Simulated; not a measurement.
GeO$_{2}$:
```cif
data_Ge2O4
_chemical_formula_sum 'Ge2 O4'
_space_group_name_H-M_alt 'P42/mnm'
_space_group_IT_number 136
_space_group_name_Hall '-P 4n 2n'
_cell_length_a 4.42793
_cell_length_b 4.42793
_cell_length_c 2.88427
_cell_angle_alpha 90.000
_cell_angle_beta 90.000
_cell_angle_gamma 90.000
loop_
_atom_site_label
_atom_site_type_symbol
_atom_site_symmetry_multiplicity
_atom_site_Wyckoff_symbol
_atom_site_fract_x
_atom_site_fract_y
_atom_site_fract_z
_atom_site_occupancy
Ge1 Ge 2 a 0.00000 0.00000 0.00000 1
O1 O 4 f 0.30630 0.30630 0.00000 1
```

Relaxed at zero pressure with PBEsol in a plane-wave PAW code.

The volume is lowered by 9 % and shape and atoms relax at that volume. What pressure results, and how do the axes share the change?

27.2 GPa; a -3.7 %, b -3.7 %, c -1.8 %; the energy rises by 65 meV/atom.

The gap sampled on the k-mesh is 1.57 eV before. And after?

2.82 eV.

Give the new structure.


Space group P4₂/mnm (No. 136); a = b = 4.263 Å, c = 2.832 Å, α = β = γ = 90.00°

```json
[
 {"atom": "Ge", "site": "2a", "symmetry": "m.mm", "x": "0.0000", "y": "0.0000", "z": "0.0000"},
 {"atom": "O", "site": "4f", "symmetry": "m.2m", "x": "0.3038", "y": "0.3038", "z": "0.0000"}
]
```

The rutile symmetry was held, and no other phase was compared at this pressure. Rutile GeO$_{2}$ is known to distort to the CaCl$_{2}$ type at about such pressures.

Space group P4_2/mnm (rutile). Symmetry was held in the PBEsol relaxation; of distortions, only those at the zone centre were tested, and only at zero pressure. Spin–orbit coupling is left out wherever it is not named.

Potentials: the later of the program's two PAW sets.
